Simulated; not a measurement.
# CsCl-type RaTe

Computed with an electronic-structure code (plane waves, PAW, 600 eV cutoff): PBE, scalar-relativistic, no spin polarisation, 6×6×6 k-mesh, Gaussian smearing of 0.05 eV. The datasets are the program's generated set soft_2.

```xyz
2
Lattice="4.3455 0.0000 0.0000 0.0000 4.3455 0.0000 0.0000 0.0000 4.3455" Properties=species:S:1:pos:R:3 pbc="T T T"
Ra    0.0000    0.0000    0.0000
Te    2.1727    2.1727    2.1727
```

This is a trial structure: the heavier alkaline earths' oxides and chalcogenides take the rock-salt structure.

The cell is relaxed to zero pressure at this level.

Elastic constants come from the stress of slightly strained cells with relaxed atoms, in GPa, Voigt order xx, yy, zz, yz, xz, xy in the Cartesian frame of the vectors above.

```
73.4  8.0  8.0  0.0  0.0  0.0
 8.0 73.4  8.0  0.0  0.0  0.0
 8.0  8.0 73.4  0.0  0.0  0.0
 0.0  0.0  0.0  8.5  0.0  0.0
 0.0  0.0  0.0  0.0  8.5  0.0
 0.0  0.0  0.0  0.0  0.0  8.5
```

Work out the Voigt, Reuss and Hill moduli.

Voigt: K = (C11 + C22 + C33 + 2(C12 + C13 + C23))/9 = 30 GPa, G = (C11 + C22 + C33 − C12 − C13 − C23 + 3(C44 + C55 + C66))/15 = 18.2 GPa. Reuss, from the compliances S = C⁻¹: K = 30 GPa, G = 12.1 GPa. Hill means: K = 30 GPa, G = 15.1 GPa.

And Young's modulus, Poisson's ratio, Pugh's ratio and the anisotropy?

E = 9KG/(3K + G) = 39 GPa, ν = (3K − 2G)/(6K + 2G) = 0.28, K/G = 1.97 (over the 1.75 that Pugh's rule, made for metals, takes as the line between brittle and ductile), universal anisotropy index 5G_V/G_R + K_V/K_R − 6 = 2.5. The eigenvalues of C are 8.5, 8.5, 8.5, 65, 65, 89 GPa, all positive.

What sound velocities and Debye temperature follow for a polycrystal?

With a density of 7.156 g/cm³ (mean mass 176.8 u, 41.03 Å³/atom), K = 29.82 and G = 15.14 GPa from the unrounded constants, v_l = √((K + 4G/3)/ρ) = 2640 m/s and v_t = √(G/ρ) = 1450 m/s. The mean [(1/v_l³ + 2/v_t³)/3]^(−1/3) is 1620 m/s, and θ_D = (ħ/k_B)(6π²/V)^(1/3) v_m ≈ 140 K, with V the volume an atom. This is the low-temperature, elastic estimate.

For a cubic crystal three numbers say it all: C11 = 73.4, C12 = 8.0, C44 = 8.5 GPa. K = (C11 + 2C12)/3 = 29.8 GPa. The two shear moduli are C44 and C′ = (C11 − C12)/2 = 32.7 GPa, so Zener's ratio C44/C′ is 0.26: the crystal is stiffest along ⟨100⟩ and softest along ⟨111⟩. The Cauchy pressure C12 − C44 is -0.5 GPa; pair forces would make it zero if every atom sat on a centre of inversion, as here.

The equation of state, an independent route, gives B0 = 30 GPa, against 30 GPa here.

Cost: 17 s on 2 threads of Arm Neoverse V2, on a shared host, peak memory 0.59 GiB.

 Spin–orbit coupling, which matters for such heavy elements, is left out.
